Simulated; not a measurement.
The cell whose phonons are given is a generated cell of ZnAu: the first start was made by placing the elements on the sites of a structure type, and the end was not matched to a known phase here, so it may be hypothetical. Known forms of ZnAu include space group No. 221.

Phonons of a relaxed structure of ZnAu by density-functional perturbation theory (low response-accuracy setting, no LO–TO term) at Γ and zone-boundary points with q components 0 or ½ of the primitive reciprocal vectors. Calculation: PBE (plane waves to 420 eV, PAW, scalar-relativistic). Γ-centred k-mesh 14×14×10, Fermi–Dirac smearing 0.05 eV. The values are rounded to 5 cm⁻¹; in metals and narrow-gap cells they move by 10 % and more with mesh and smearing.

```yaml
crystal:
  lattice:
    - [3.49690, 0.00000, 0.00000]
    - [0.00000, 3.49690, 0.00000]
    - [0.00000, 0.00000, 5.48873]
  atoms:
    - { symbol: Au, position: [0.50000, 0.00000, 0.84276] }
    - { symbol: Au, position: [0.00000, 0.50000, 0.15724] }
    - { symbol: Zn, position: [0.50000, 0.00000, 0.35821] }
    - { symbol: Zn, position: [0.00000, 0.50000, 0.64179] }
```

Space group P4/nmm (No. 129), AFLOW prototype AB_tP4_129_c_c (B11, as in TiCu).

```csv
q,wavenumbers (cm⁻¹; i marks imaginary)
Γ,"0 (×3), 45 (×2), 85, 115 (×2), 135 (×2), 165 (×2)"
"X (½, 0, 0)","60 (×2), 65 (×4), 110 (×2), 130 (×2), 175 (×2)"
"M (½, ½, 0)","30i (×2), 45 (×2), 65 (×2), 120 (×2), 160 (×4)"
"Z (0, 0, ½)","35 (×2), 45 (×2), 85, 90, 120 (×2), 130 (×2), 150 (×2)"
```

It is dynamically unstable: imaginary modes at M (½, ½, 0) (30i cm⁻¹).

Following the mode at M (½, ½, 0) (one member of a degenerate set): The pattern moves Au by 0.84, Zn by 1.00 (largest amplitude of each element, relative to the largest of all) and lowers the symmetry to P2₁2₁2 (No. 18) in a cell of 8 atoms. On relaxation it does not go back: it reaches Pbcm (No. 57), 0.01 eV/atom below the parent; volume -1.3 %.

```cif
data_Au4Zn4
_chemical_formula_sum 'Au4 Zn4'
_space_group_name_H-M_alt 'Pbcm'
_space_group_IT_number 57
_space_group_name_Hall '-P 2c 2b'
_cell_length_a 5.50510
_cell_length_b 5.04890
_cell_length_c 4.76436
_cell_angle_alpha 90.000
_cell_angle_beta 90.000
_cell_angle_gamma 90.000
loop_
_space_group_symop_operation_xyz
  'x, y, z'
  '-x, -y, -z'
  '-x, -y, z+1/2'
  'x, y, -z+1/2'
  'x, -y+1/2, -z'
  '-x, y+1/2, z'
  '-x, y+1/2, -z+1/2'
  'x, -y+1/2, z+1/2'
loop_
_atom_site_label
_atom_site_type_symbol
_atom_site_symmetry_multiplicity
_atom_site_Wyckoff_symbol
_atom_site_fract_x
_atom_site_fract_y
_atom_site_fract_z
_atom_site_occupancy
Au1 Au 4 d 0.15955 0.94017 0.25000 1
Zn1 Zn 4 d 0.35597 0.42977 0.25000 1
```

No spin polarisation in the result.
